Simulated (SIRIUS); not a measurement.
Set-up for a self-consistent single point of TiN (Fm-3m, 8 atoms in the cell; from Materials Project mp-492, changed as shown).

```
TiN
1.0
    4.15642     0.00000     0.00000
    0.00000     4.15642     0.00000
    0.00000     0.00000     4.15642
Ti N
4 4
Cartesian
  0.00000   0.00000   0.00000
  0.00000   2.07821   2.07821
  2.07821   0.00000   2.07821
  2.07821   2.07821   0.00000
  2.07821   0.00000   0.00000
  2.07821   2.07821   2.07821
  0.00000   0.00000   2.07821
  0.00000   2.07821   0.00000
```

Method: PBE, SSSP 1.1.2 efficiency PBE pseudopotentials (plane waves; SIRIUS).

SIRIUS settings:

parameters.ngridk: 8 8 8
parameters.xc_functionals: [XC_GGA_X_PBE, XC_GGA_C_PBE]
parameters.gk_cutoff: 8.062 1/bohr
parameters.pw_cutoff: 25.496 1/bohr
parameters.smearing: fermi_dirac
parameters.smearing_width: 0.00499791 Ha
potentials: SSSP 1.1.2 efficiency PBE pseudopotentials
parameters.electronic_structure_method: pseudopotential
parameters.num_bands: 41
parameters.num_mag_dims: 0
parameters.num_dft_iter: 100
parameters.energy_tol: 1e-07 Ha
parameters.density_tol: 1e-06
mixer.type: broyden2
mixer.beta: 0.3
mixer.use_hartree: true

Results:

```
Property                                                  Value
------------------------------------------------  -------------
Number of valence electrons                                  68
Number of bands                                              41
Number of k-points after the program's reduction             35
Number of plane waves (most at a k-point)                  4337
Number of SCF iterations                                     29
FFT grid                                           72 × 72 × 72
Free energy E − TS                                -7602.5354 eV
Fermi level (on the code's own zero)                   18.38 eV
Pressure                                              20.35 GPa
```

Stress (GPa, positive for compression):
```
20.35   0.00   0.00
 0.00  20.35   0.00
 0.00   0.00  20.35
```

For comparison: a first run was changed to give this one (lattice scaled by 0.98), and from it to this one the free energy rises by 36.4 meV/atom and the pressure goes from 1.00 to 20.35 GPa.

The structure comes from a collection of computed structures, made at another level of theory; the collection holds predicted forms beside known ones. At this pressure the cell is far from its equilibrium volume at this level.

Cost on one core: about 6 core-minutes (a rough figure).
